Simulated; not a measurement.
In PBE in a plane-wave PAW code, IrW in the orthorhombic phase (Pmma; Ir on 2f, W on 2e) relaxes to a = 4.480 Å, b = 2.785 Å, c = 4.857 Å. Ir has 12 nearest neighbours from 2.74 Å (anticuboctahedral); W has 12 nearest neighbours from 2.74 Å (anticuboctahedral). Against the elements it lies at -0.30 eV/atom, with no fitted shifts.

Electronic character: metallic (no gap).

The bulk modulus is 332 GPa.

The workflow started from an entry of the Crystallography Open Database (COD). Its standing as an ambient phase is unchecked. The PBE relaxation kept the symmetry of its start; whether a distortion lowers the energy is not shown. No spin polarisation was allowed. Axis ratios of metals converge slowly with the k-mesh, so a and c are less sure than the volume. The references are the lowest solids computed at this level, not always the standard phases. Scalar-relativistic: spin–orbit coupling is off unless named, which matters more the heavier the elements.

Potentials: the later of the program's two PAW sets.
